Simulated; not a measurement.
## Property card for CoLi$_{3}$Nb$_{3}$O$_{12}$Ti

CoLi3Nb3O12Ti:
```
CELL_PARAMETERS angstrom
      5.10764     0.00000     0.00000
      2.52319     2.11237    -8.44945
      2.54354     4.85435     0.00000
ATOMIC_POSITIONS crystal
  Co 0.82188 0.39630 0.96332
  Li 0.32870 0.88578 0.45352
  Li 0.57552 0.14721 0.70293
  Li 0.07328 0.63564 0.21206
  Nb 0.25178 0.24892 0.25074
  Nb 0.74417 0.74820 0.74736
  Nb 0.99881 0.99390 0.99867
  O  0.48223 0.30468 0.38225
  O  0.97805 0.80495 0.88293
  O  0.95856 0.43096 0.25364
  O  0.46171 0.93284 0.75787
  O  0.58149 0.05365 0.13362
  O  0.08736 0.55071 0.64269
  O  0.02626 0.11119 0.57817
  O  0.52744 0.60823 0.08318
  O  0.53843 0.36360 0.82936
  O  0.03459 0.86014 0.32872
  O  0.09523 0.18424 0.00195
  O  0.60251 0.67989 0.51072
  Ti 0.49998 0.50297 0.50631
```
The run is spin-polarised; directions of the spins, atom by atom: ↑ 0 0 0 0 0 0 0 0 0 0 0 0 0 0 0 0 0 0 0.

Space group P1 (No. 1); conventional cell a = 5.1076 Å, b = 5.4804 Å, c = 8.8832 Å, α = 74.07°, β = 89.87°, γ = 62.35°.

Method: plane-wave PAW r²SCAN. Structure relaxed to zero pressure with the same functional. Other levels are named where they apply.

**Cell and energy**

```
Property                                                       Value
-----------------------------------------------------  -------------
Volume per atom                                             10.47 Å³
Density                                                   4.74 g/cm³
Formation energy from the elements (no fitted shifts)  -2.68 eV/atom
```

**Electronic structure**

```
Item                                                                                                           Value
-----------------------  -------------------------------------------------------------------------------------------
Band gap                                                                       1.48 eV (smallest direct gap 1.48 eV)
Valence-band maximum     off the standard path, at k = (0.083, 0.167, -0.125) in fractions of the reciprocal vectors
Conduction-band minimum                        at Y (k = 0.000, 0.500, 0.000 in fractions of the reciprocal vectors)
Hole effective mass                                                                6.6, 12, 27 mₑ (principal values)
```

**Magnetism**

```
Item                       Value
--------------  ----------------
Magnetic order     ferromagnetic
Net moment      0.15 μB per atom
```

**Charges**

```
Property                                                                     Value
-------------  -------------------------------------------------------------------
Bader charges  Co +1.39, Li +0.91, Nb +2.85 to +2.88, O -1.27 to -1.24, Ti +2.33 e
```

The start of the workflow was typed in or built on a structure type; neither database checked (COD, Materials Project) lists it. Whether it is the stable phase at ambient conditions was not checked. The cell was relaxed with r²SCAN; its stability against distortions is not shown here. Magnetic state: ferromagnetic, the only order run, not a proven ground state. Other orbital occupations within this spin state were not tried. No Hubbard U is applied. The references are the lowest solids computed at this level, not always the standard phases (solids in place of the gases). Spin–orbit coupling is left out wherever it is not named.

Potentials: the later of the program's two PAW sets.
